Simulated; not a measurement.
Crystals of one structure type (fluorite or antifluorite type) and one family of elements, relaxed and computed with DFT-PBE with PAW potentials.

```
crystal  V (Å³/atom)  B₀ by P(V) fit (GPa)
-------  -----------  --------------------
MoSe2          19.86                   113
WSe2           19.87                   125
Te2Mo          24.56                     ?
Te2W           24.59                  99.3
```

### Question
Fit a straight line to ln B₀ against ln V and predict the withheld value.

### Answer
Least squares on the 3 shown rows: ln B₀ = -0.84 × ln V + (7.288), with a scatter of 4 %. For Te2Mo this gives 99.4. The run itself gave 91.3, outside the scatter: the line knows only the volume, while at nearly equal volume the Mo compound is softer than the W one, in the selenides as in the tellurides.

Constructed cells (a structure type filled with these elements, in neither database checked): MoSe2, fluorite or antifluorite type; WSe2, fluorite or antifluorite type; Te2Mo, fluorite or antifluorite type; Te2W, fluorite or antifluorite type. None of the four is the usual ambient phase, which is layered. All cells were relaxed under the symmetry of their starts (and spin orders); stability against distortions was not tested throughout. Rows with no word on spin ran without spin polarisation. Scalar-relativistic: spin–orbit coupling is off unless named, which matters more the heavier the elements.

Potentials: the later of the program's two PAW sets.
